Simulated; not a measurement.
B in space group I4_132 (No. 214; B on 8a) at seven volumes, the unnamed program at the PBEsol level (PAW), scaled uniformly. One row is withheld.

```
V (Å³/atom)  P (GPa)
-----------  -------
11.309         12.13
11.682             ?
12.055          3.53
12.428          0.01
12.801         -3.08
13.173         -5.80
13.546         -8.18
```

### Question
Fit the shown pressures and predict the withheld one.

### Answer
P = (3/2)B₀(x^(7/2) − x^(5/2))[1 + (3/4)(B′ − 4)(x − 1)] with x = (V₀/V)^(2/3). Least squares on the six rows gives V₀ = 12.429 Å³/atom, B₀ = 110 GPa, B′ = 3.34. At V = 11.682, x = 1.0422 and P = 7.56 GPa. The run itself gave 7.54 GPa.

The start of the workflow was typed in or built on a structure type; neither database checked (COD, Materials Project) lists it. It is not the phase usual at ambient conditions (space group No. 166). Symmetry was held in the PBEsol relaxation; phonons on a q-mesh show weakly imaginary modes.

Potentials: the earlier of the program's two PAW sets. The files were generated under PBE; for other functionals the program regenerates the frozen cores, and for LDA and PBEsol the local potential too.
